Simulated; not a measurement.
# Sr2LaNbO6: field gradients at two levels of theory

Cell: a computed structure from the Materials Project (it need not be an observed phase).

```cif
data_Sr2LaNbO6
_symmetry_space_group_name_H-M 'Pn-3:1'
_symmetry_Int_Tables_number 201
_cell_length_a 8.5682
_cell_length_b 8.5682
_cell_length_c 8.5682
_cell_angle_alpha 90.000
_cell_angle_beta 90.000
_cell_angle_gamma 90.000
loop_
_atom_site_label
_atom_site_type_symbol
_atom_site_symmetry_multiplicity
_atom_site_Wyckoff_symbol
_atom_site_fract_x
_atom_site_fract_y
_atom_site_fract_z
Sr1 Sr 2 a 0.5000 0.5000 0.5000
Sr3 Sr 6 d 0.0000 0.0000 0.5000
La La 4 c 0.7500 0.7500 0.7500
Nb Nb 4 b 0.2500 0.2500 0.2500
O O 24 h 0.2117 0.2979 0.4786
```

One atom of each set is listed.

First run. Level of theory: DFT, PBE, plane waves and PAW, scalar-relativistic, 420 eV cutoff, Γ-centred 3×3×3 k-points, Fermi–Dirac smearing 0.02 eV.

| site | V_zz (10²¹ V/m²) | η |
| --- | --- | --- |
| Sr3 | 14.35 | 0.06 |
| La | -1.84 | 0.00 |
| Nb | -0.37 | 0.00 |
| O | 1.59 | 0.66 |

Second run. The same atoms and settings, except that the functional is r2SCAN and the cutoff is 500 eV.

Question: Given the first result, estimate the second.

Answer: 

```tsv
site	V_zz	η	change of V_zz
Sr3	14.96	0.05	+0.61
La	-1.79	0.00	+0.05
Nb	-0.36	0.00	+0.01
O	1.65	0.71	+0.06
```

The largest change of V_zz is on Sr3, from 14.35 to 14.96. In per cent, |V_zz| changes by +4 on Sr, -3 on La, +4 on O (all sites that start above 0.5). Sites without a gradient aren't listed.

Without spin–orbit coupling (the program notes it for La, Nb and Sr) the gradients can shift by some per cent, and by up to a factor of two, as the program warns.
For the first run: The largest force is 0.3 eV/Å, so the atoms aren't at the calculated equilibrium and relaxing them would move these values.
For the second run: The largest force is 0.5 eV/Å, so the atoms aren't at the calculated equilibrium and relaxing them would move these values.

Of two timed runs behind this (inputs of 40 atoms), the shorter took 82 s of wall time and the longer 2.2 min, on one thread of Arm Neoverse V1. Launch command: `dft run input.yaml --threads 1 --pin off --max-ram 2560MiB --backend cpu --events-out ev --progress --plain --runs-dir out`. The hosts were shared, and the program was a development build.
